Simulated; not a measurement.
BAs in space group Pm-3n (No. 223; B on 6c, As on 6d) at seven volumes, PBE (plane waves, PAW), scaled uniformly. One row is withheld.

```json
[
 {"V (Å³/atom)": "15.750", "P (GPa)": "11.35", "gap on the k-mesh (eV)": "0.46"},
 {"V (Å³/atom)": "16.270", "P (GPa)": "6.98", "gap on the k-mesh (eV)": "0.50"},
 {"V (Å³/atom)": "16.789", "P (GPa)": "3.22", "gap on the k-mesh (eV)": "0.54"},
 {"V (Å³/atom)": "17.308", "P (GPa)": "0.01", "gap on the k-mesh (eV)": "0.58"},
 {"V (Å³/atom)": "17.827", "P (GPa)": "?", "gap on the k-mesh (eV)": "?"},
 {"V (Å³/atom)": "18.347", "P (GPa)": "-5.12", "gap on the k-mesh (eV)": "0.63"},
 {"V (Å³/atom)": "18.866", "P (GPa)": "-7.14", "gap on the k-mesh (eV)": "0.65"}
]
```

Problem. Fit the shown pressures and predict the withheld one.

Solution. Third-order Birch–Murnaghan: P = (3/2)B₀(x^(7/2) − x^(5/2))[1 + (3/4)(B′ − 4)(x − 1)] with x = (V₀/V)^(2/3). Least squares on the six rows gives V₀ = 17.310 Å³/atom, B₀ = 99.02 GPa, B′ = 4.10. At V = 17.827, x = 0.9806 and P = -2.74 GPa. The run itself gave -2.75 GPa.

Problem. Do the same for the gap.

Solution. A parabola in y = ln(V/V₀) gives E_g = 0.58 + (1.0)y + (-2)y² eV; at y = 0.0294 that is 0.61 eV. The run gave 0.61 eV.

The start of the workflow was typed in or built on a structure type; neither database checked (COD, Materials Project) lists it. It is not the phase usual at ambient conditions (space group No. 216). Symmetry was held in the PBE relaxation; its stability against distortions is not shown here. Its formation energy is positive at this level, so this hypothetical phase is unstable against the elements and at best metastable. Scalar-relativistic: spin–orbit coupling is off unless named, which matters more the heavier the elements.

Potentials: the earlier of the program's two PAW sets.
